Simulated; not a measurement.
MoPd in space group Cmcm (No. 63; Mo on 4c, Pd on 4c), PBEsol (plane waves, PAW), all energies at zero smearing, with the estimated change up to a 700 eV cutoff added, with one set of potentials and settings (totals compare only within such a set). Cell of 4 atoms (2 Mo, 2 Pd): -23608.366 eV.

```csv
element,reference phase,E (eV/atom)
Mo,"Im-3m, 1 atoms in the cell",-4897.5018
Pd,"Fm-3m, 1 atoms in the cell",-6906.7071
```

Formation energy per atom, worked out: (-23608.366 − 2×(-4897.5018) − 2×(-6906.7071))/4 = 0.013 eV/atom (1 kJ per mol of atoms), at 0 K, without zero-point energy or fitted corrections.

The start of the workflow was typed in or built on a structure type; neither database checked (COD, Materials Project) lists it. Its standing as an ambient phase is unchecked. Symmetry was held in the PBEsol relaxation; whether a distortion lowers the energy is not shown. The run is not spin-polarised. The references are the lowest solids computed at this level, not always the standard phases.

Potentials: the earlier of the program's two PAW sets. The files were generated under PBE; for other functionals the program regenerates the frozen cores, and for LDA and PBEsol the local potential too.
